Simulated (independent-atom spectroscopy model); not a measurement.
Simulated for a thin foil from relativistic binary-encounter-Bethe cross sections with tabulated yields, Coster-Kronig feeding and branching; no absorption or detector response. Only a fixed set of main lines is modelled (Kα, Kβ; from Sc Lℓ, Lη, Lα, Lβ1-4,6,15, Lγ1-3; from Gd Mα and Mβ, which are rough), and Siegbahn partners within 80 eV are merged at their weighted mean. Lines under 0.5 % are left out. Conditions: 300 keV beam, spectrum up to 20 keV.

Q: Which composition gives this spectrum?

```csv
energy (keV),relative intensity
2.050,100.0
2.127,46.6
2.905,3.7
3.112,1.1
3.286,98.3
3.487,38.6
3.559,10.0
3.608,0.73
3.714,10.8
3.922,4.3
4.160,1.9
8.266,3.4
9.362,7.0
9.443,61.5
9.975,0.68
10.840,0.83
10.854,3.3
11.071,25.3
11.235,3.9
11.248,12.6
12.942,4.9
13.273,0.83
13.361,1.0
```

In this model the signal per atom, relative to the largest, is 1.00 for the peak at 2.050, 0.655 for the peak at 3.286.

A. In₃Pt₂
B. In₂Pt₃
C. In₉Pt₁₃
D. InPt₃

A: A. Assignments: 2.050 Pt Mα1,2, 2.127 Pt Mβ, 2.905 In Lℓ, 3.112 In Lη, 3.286 In Lα1,2, 3.487 In Lβ1, 3.559 In Lβ3,4, 3.608 In Lβ6, 3.714 In Lβ2,15, 3.922 In Lγ1, 4.160 In Lγ2,3, 8.266 Pt Lℓ, 9.362 Pt Lα2, 9.443 Pt Lα1, 9.975 Pt Lη, 10.840 Pt Lβ6, 10.854 Pt Lβ4, 11.071 Pt Lβ1, 11.235 Pt Lβ3, 11.248 Pt Lβ2,15, 12.942 Pt Lγ1, 13.273 Pt Lγ2, 13.361 Pt Lγ3. Intensity over signal per atom gives Pt 100.0/1.00 ≈ 100, In 98.3/0.655 ≈ 150, in the ratio 2 : 3.
